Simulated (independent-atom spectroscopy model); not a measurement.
**X-ray reflectivity of CdTe / La₂O₃ / CeO₂ / SiO₂**

Simulated: specular X-ray reflectivity by Parratt recursion with Névot-Croce roughness and Henke factors; no beam divergence or background; θ is the grazing angle of incidence, not 2θ. Photon energy 10000 eV; layers from the top.

```
layer  density (g/cm³)  thickness (nm)  roughness of its top (nm)
 CdTe             5.33              39                       0.12
La₂O₃             6.17            36.6                       0.24
 CeO₂             7.21            14.5                       0.15
 SiO₂              2.2       substrate                        0.3
```

```csv
θ (°),log₁₀ R
0.06,-0.02
0.07,-0.02
0.08,-0.02
0.09,-0.03
0.1,-0.03
0.11,-0.03
0.12,-0.04
0.13,-0.04
0.14,-0.05
0.15,-0.05
0.16,-0.06
0.17,-0.07
0.18,-0.07
0.19,-0.08
0.2,-0.09
0.21,-0.11
0.22,-0.13
0.23,-0.17
0.24,-0.24
0.25,-0.42
0.26,-0.58
0.27,-0.69
0.28,-0.99
0.29,-1.11
0.3,-1.05
0.31,-1.16
0.32,-1.17
0.33,-1.63
0.34,-1.49
0.35,-1.59
0.36,-1.58
0.37,-1.50
0.38,-1.74
0.39,-1.77
0.4,-1.91
0.41,-2.22
0.42,-1.82
0.43,-1.85
0.44,-2.23
0.45,-1.93
0.46,-1.88
0.47,-2.47
0.48,-2.48
0.49,-2.06
0.5,-2.29
0.51,-2.58
0.52,-2.15
0.53,-2.16
0.54,-2.65
0.55,-2.65
0.56,-2.46
0.57,-2.77
0.58,-2.72
0.59,-2.38
0.6,-2.50
0.61,-2.93
0.62,-2.62
0.63,-2.51
0.64,-3.04
0.65,-3.25
```

The reflectivity stays below one half from 0.25° on. Away from its ends the grid shows 10 minima deeper than 0.02 in log₁₀ R, and log₁₀ R is -3.3 at 0.65°. Above the critical angle this step would barely resolve the fastest fringes.
